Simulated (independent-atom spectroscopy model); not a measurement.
# X-ray reflectivity of In / BN / SrTiO₃

Calculated: specular X-ray reflectivity by Parratt recursion with Névot-Croce roughness and Henke factors; no beam divergence or background; θ is the grazing angle of incidence, not 2θ. Photon energy 8047.8 eV; layers from the top.

```csv
layer,density (g/cm³),thickness (nm),roughness of its top (nm)
In,6.6,11.2,0.38
BN,1.97,2.15,0.72
SrTiO₃,5.12,substrate,0.22
```

```
θ (°)  log₁₀ R
  0.1    -0.03
 0.15    -0.04
  0.2    -0.06
 0.25    -0.10
  0.3    -0.20
 0.35    -0.52
  0.4    -0.69
 0.45    -1.02
  0.5    -1.63
 0.55    -2.84
  0.6    -2.21
 0.65    -1.87
  0.7    -1.85
 0.75    -2.03
  0.8    -2.45
 0.85    -3.42
  0.9    -3.62
 0.95    -2.83
    1    -2.62
 1.05    -2.65
  1.1    -2.88
 1.15    -3.37
  1.2    -4.64
 1.25    -3.99
  1.3    -3.45
 1.35    -3.31
  1.4    -3.39
 1.45    -3.67
  1.5    -4.25
 1.55    -4.90
  1.6    -4.25
 1.65    -3.97
  1.7    -3.94
 1.75    -4.12
  1.8    -4.53
 1.85    -5.13
  1.9    -4.80
 1.95    -4.46
    2    -4.37
 2.05    -4.48
```

The reflectivity stays below one half from 0.35° on. Away from its ends the grid shows 5 minima deeper than 0.02 in log₁₀ R, and log₁₀ R is -4.5 at 2.05°.
